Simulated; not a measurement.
TiO$_{2}$ (anatase, I4_1/amd) under volume change, plane-wave PAW LDA, shape and atoms relaxed at each volume.

```json
[
 {"V (Å³/atom)": "10.026", "E − E(relaxed) (meV/atom)": "57.9", "P (GPa)": "19.52", "gap on the k-mesh (eV)": "1.84"},
 {"V (Å³/atom)": "10.356", "E − E(relaxed) (meV/atom)": "25.0", "P (GPa)": "12.47", "gap on the k-mesh (eV)": "1.96"},
 {"V (Å³/atom)": "10.687", "E − E(relaxed) (meV/atom)": "6.1", "P (GPa)": "5.99", "gap on the k-mesh (eV)": "2.05"},
 {"V (Å³/atom)": "11.017", "E − E(relaxed) (meV/atom)": "0.0", "P (GPa)": "0.00", "gap on the k-mesh (eV)": "2.10"},
 {"V (Å³/atom)": "11.348", "E − E(relaxed) (meV/atom)": "5.8", "P (GPa)": "-5.48", "gap on the k-mesh (eV)": "2.13"},
 {"V (Å³/atom)": "11.678", "E − E(relaxed) (meV/atom)": "22.2", "P (GPa)": "-10.41", "gap on the k-mesh (eV)": "2.14"},
 {"V (Å³/atom)": "12.009", "E − E(relaxed) (meV/atom)": "48.3", "P (GPa)": "-14.78", "gap on the k-mesh (eV)": "2.13"}
]
```

Problem. What does a third-order Birch–Murnaghan fit give for V₀, B₀ and B′?

Solution. V₀ = 11.02 Å³/atom, B₀ = 189 GPa, B′ = 2.1.

The cell was relaxed with LDA under the symmetry of its start; of distortions, only those at the zone centre were tested. The run is not spin-polarised.

Potentials: the later of the program's two PAW sets.
